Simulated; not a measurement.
Cr₂GaN in space group Cmcm (No. 63; Cr on 8f, Ga on 4c, N on 4a), DFT-r²SCAN with PAW potentials, all energies at zero smearing, with the estimated change up to a 700 eV cutoff added, with one set of potentials and settings (totals compare only within such a set). Cell of 16 atoms (8 Cr, 4 Ga, 4 N): -43769.185 eV.

```csv
element,reference phase,E (eV/atom)
Cr,"Im-3m, 2 atoms in the cell, spin-polarised",-3382.7158
Ga,"Cmce, 4 atoms in the cell",-3790.2689
N,"Pa-3, 8 atoms in the cell",-384.8315
```

Formation energy per atom, worked out: (-43769.185 − 8×(-3382.7158) − 4×(-3790.2689) − 4×(-384.8315))/16 = -0.441 eV/atom (-43 kJ per mol of atoms), at 0 K, without zero-point energy or fitted corrections.

The first step of the workflow began from a Materials Project structure, measured or hypothetical; the Crystallography Open Database copy checked does not list it. Its standing as an ambient phase is unchecked. The cell lies within 0.15 Å of space group P6_3/mmc, so the lower symmetry may be a remainder of the relaxation or due to the spin order. Symmetry was held in the r²SCAN relaxation, as lowered by the spin order; whether a distortion lowers the energy is not shown. Magnetic state: antiferromagnetic, chosen from 5 collinear starts compared on coarse meshes (ties went to the first, and starts can fall back to one state), not a proven ground state. The program gave a warning on the electronic state, which may not be the lowest. No Hubbard U is applied. The references are the lowest solids computed at this level, not always the standard phases (solids in place of the gases).

Potentials: the later of the program's two PAW sets.
